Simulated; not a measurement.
Given:

K2Se:
```
K2Se
1.0
    0.00000     3.87325     3.87325
    3.87325     0.00000     3.87325
    3.87325     3.87325     0.00000
K Se
2 1
Direct
  0.25000   0.25000   0.25000
  0.75000   0.75000   0.75000
  0.00000   0.00000   0.00000
```

This is the PBE-relaxed structure.

Q: All from PBE (plane waves, PAW), unless another level is named. Estimate the smallest direct gap on the standard path.

A: 2.21 eV.

Q: Predict the band gap.

A: 2.09 eV (indirect).

Q: Predict the formation energy from the elements (no fitted shifts).

A: -1108 meV/atom.

Q: Give the valence-band maximum.

A: at X.

Q: Predict the conduction-band minimum.

A: at Γ.

Space group Fm-3m (anti-fluorite). The workflow started from a Materials Project entry (that database holds measured and hypothetical structures alike); the Crystallography Open Database files this formula in space group No. 225, but the cells were not matched. Whether it is the stable phase at ambient conditions was not checked. Symmetry was held in the PBE relaxation; whether a distortion lowers the energy is not shown. The references are the lowest solids computed at this level, not always the standard phases. Spin–orbit coupling is left out wherever it is not named.

Potentials: the later of the program's two PAW sets.
